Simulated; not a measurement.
Consider the following.

Li2CeP2:
```
Li2CeP2
1.0
    4.15187     0.00000     0.00000
   -2.07594     3.59563     0.00000
    0.00000     0.00000     6.65645
Li Ce P
2 1 2
Direct
  0.66667   0.33333   0.37877
  0.33333   0.66667   0.62123
  0.00000   0.00000   0.00000
  0.66667   0.33333   0.76872
  0.33333   0.66667   0.23128
```

This is the r²SCAN-relaxed structure. x, y and z are the axes in which the lattice vectors are written.

Question: All from DFT-r²SCAN with PAW potentials, unless another level is named. Predict the bulk modulus (Birch–Murnaghan fit).

Answer: 56.9 GPa.

Question: Next, the elastic constants (relaxed ions, GPa)?

Answer: C11 = 117, C12 = 29.4, C13 = 33.9, C14 = -2.6, C33 = 92.4, C44 = 34.8.

Question: Give the highest zone-centre frequency (without LO–TO term).

Answer: 364 cm⁻¹.

Space group P-3m1. The first step of the workflow began from a Materials Project structure, measured or hypothetical; the Crystallography Open Database copy checked does not list it. Whether it is the stable phase at ambient conditions was not checked. Symmetry was held in the r²SCAN relaxation; of distortions, only those at the zone centre were tested. No spin polarisation was allowed. The 4f shell is in the valence. No Hubbard U is applied. Scalar-relativistic: spin–orbit coupling is off unless named, which matters more the heavier the elements.

Potentials: the later of the program's two PAW sets.
